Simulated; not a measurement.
The computed numbers are results of r²SCAN, scalar-relativistic (no spin polarisation) in a plane-wave PAW code at 600 eV, Γ-centred 6×6×6 mesh, 0.05 eV Gaussian smearing. The datasets are the program's generated set soft_2.

A compound NaX has these computed properties.

| Quantity | Value |
| --- | --- |
| Space group | Fm-3m (No. 225) |
| Conventional cell | a = 6.657 Å, b = 6.657 Å, c = 6.657 Å, α = 90.00°, β = 90.00°, γ = 90.00° |
| Volume | 36.88 Å³/atom |
| Band gap | 3.20 eV |
| Smallest direct gap | 3.20 eV |
| Bader charges | Na 0.86; X -0.86 e |
| Formation energy from the elements (0 K, uncorrected) | -1.28 eV/atom |
| Bulk modulus (Birch–Murnaghan) | 15.4 GPa |
| Pressure derivative B0′ | 4.8 |
| Shear modulus (Hill) | 8.8 GPa |
| Young's modulus | 22 GPa |
| Poisson's ratio | 0.26 |
| Elastically stable | yes |

Sites: Na on 4b, X on 4a.

Q: Which element is X?
A. At
B. Fr
C. Bi

A: A. X is At, so the compound is NaAt.

The start was a prototype's sites filled with these elements, not a measured cell.

Kohn–Sham gaps of semilocal functionals lie under measured ones, often by a third or more. Scalar-relativistic only: spin–orbit splittings of the heavy atoms' levels are missing. The cutoff lies a little under the one recommended for one of the datasets.

Wall time of the runs with 2 atoms in the input, where recorded: r2SCAN single point (6 runs), 2.7 to 11 s each; r2SCAN elastic-constant run, 23 s. They ran on 2 threads (processor not recorded). This isn't a like-for-like benchmark. The program was a development build.
